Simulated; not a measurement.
Total density of states per atom from plane-wave PAW PBEsol, in 0.25 eV bins, energy from the Fermi level:

(E (eV), states/eV/atom): (-7.85, 0.00); (-7.60, 0.00); (-7.35, 2.04); (-7.10, 11.2); (-6.85, 4.49); (-6.60, 1.96); (-6.35, 0.30); (-6.10, 0.00); (-5.85, 0.00); (-5.60, 0.03); (-5.35, 1.21); (-5.10, 0.64); (-4.85, 0.56); (-4.60, 0.36); (-4.35, 0.26); (-4.10, 0.21); (-3.85, 0.15); (-3.60, 0.12); (-3.35, 0.19); (-3.10, 0.58); (-2.85, 0.75); (-2.60, 0.79); (-2.35, 0.99); (-2.10, 1.03); (-1.85, 0.72); (-1.60, 0.85); (-1.35, 0.86); (-1.10, 0.67); (-0.85, 0.44); (-0.60, 0.32); (-0.35, 0.23); (-0.10, 0.04); (0.15, 0.00); (0.40, 0.00); (0.65, 0.01); (0.90, 0.03); (1.15, 0.13); (1.40, 0.25); (1.65, 0.35); (1.90, 0.60); (2.15, 0.78); (2.40, 0.78); (2.65, 0.63); (2.90, 0.42); (3.15, 0.43); (3.40, 0.46); (3.65, 0.36); (3.90, 0.42); (4.15, 0.55); (4.40, 1.10); (4.65, 0.87)

### Question
Which compound is it?
A) ZnHgTe2, R3m (Zn on 3a, Hg on 3a, Te on 3a, Te on 3a)
B) ZnSe, P-6m2 (Zn on 1a, Se on 1f)
C) LaZn, CsCl type
D) CsGeI3, R3m (I on 9b, Cs on 3a, Ge on 3a)

### Answer
A, ZnHgTe2, R3m (Zn on 3a, Hg on 3a, Te on 3a, Te on 3a). Within 0.5 eV of the Fermi level: Te 5p 87 %, Hg 5d 6 %. Projections are on Löwdin-orthogonalised atomic valence shells; empty p or d shells of many metals are not among them.

The first step of the workflow began from a Materials Project structure, measured or hypothetical; the Crystallography Open Database copy checked does not list it. Its standing as an ambient phase is unchecked. Symmetry was held in the PBEsol relaxation; whether a distortion lowers the energy is not shown. Spin–orbit coupling is left out wherever it is not named.

Potentials: the later of the program's two PAW sets.
